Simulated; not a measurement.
An input:

Input:
```yaml
crystal:
  lattice:
    - [4.99174, 0.0, 0.0]
    - [0.0, 3.30408, 0.0]
    - [0.0, 0.0, 5.09545]
  atoms:
    - { symbol: Ta, position: [0.25, 0.0, 0.812] }
    - { symbol: Ta, position: [0.75, 0.0, 0.188] }
    - { symbol: Te, position: [0.25, 0.5, 0.313] }
    - { symbol: Te, position: [0.75, 0.5, 0.687] }
kpoints:
  mp_grid: { grid: [5, 7, 5] }
basis: { xc_grid: 2 }
hamiltonian:
  xc: pbe
  pseudopotentials: { paw: { folder: ./paw }, kind: paw }
scf:
  occupations: { method: gaussian, width: 0.05 }
relax:
  f_tol: 0.02
  max_steps: 150
  cell: {}
output: { eigenvalues: true }
```

**Question.** How many symmetry operations and irreducible k-points will the run report?

**Answer.** 8 operations, 36 of 175 k-points.

**Question.** With a cutoff of 420 eV, how many plane waves at Γ?

**Answer.** 1639.

It took roughly 40 core-seconds on shared server cores.

Space group Pmma. The start of the workflow was typed in or built on a structure type; neither database checked (COD, Materials Project) lists it. Whether it is the stable phase at ambient conditions was not checked. The PBE relaxation kept the symmetry of its start; whether a distortion lowers the energy is not shown. The run is not spin-polarised. Scalar-relativistic: spin–orbit coupling is off unless named, which matters more the heavier the elements.

Potentials: the earlier of the program's two PAW sets.

The program is a plane-wave DFT code.
